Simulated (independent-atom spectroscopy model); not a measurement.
Simulated: angle-resolved photoelectron peak ratio of a uniform film on a substrate, with effective attenuation lengths from TPP-2M inelastic mean free paths (nominal band gaps) corrected for elastic scattering by the single-scattering albedo, Dirac-Hartree-Slater cross sections, magic-angle geometry in the dipole approximation. Angles are from the surface normal. Film Si₃N₄ (2.9 g/cm³) on MgO (3.58 g/cm³), photon energy 9251.7 eV, peaks Si 1s (film) and Mg 1s (substrate).

Attenuation lengths: 12.2 nm for the film peak in the film, 13.0 nm for the substrate peak in the film and 12.8 nm in the substrate.

Question: The model is R = R∞·[1 − exp(−d/(L_f cos θ))]/exp(−d/(L_s cos θ)), with L_f and L_s the lengths of the film and substrate peaks in the film, and R∞ = 1.239 the ratio of the two bulk signals. How thick is the film?

```
emission angle (°)  film/substrate ratio
                 0                 0.655
                10                 0.667
                20                 0.706
                30                 0.781
                40                 0.911
                45                  1.01
                50                  1.15
                55                  1.34
```

Answer: d = 5.3 nm. At normal emission 1 − exp(−d/L_f) = 0.352 and exp(−d/L_s) = 0.665, which gives R ≈ 0.655.
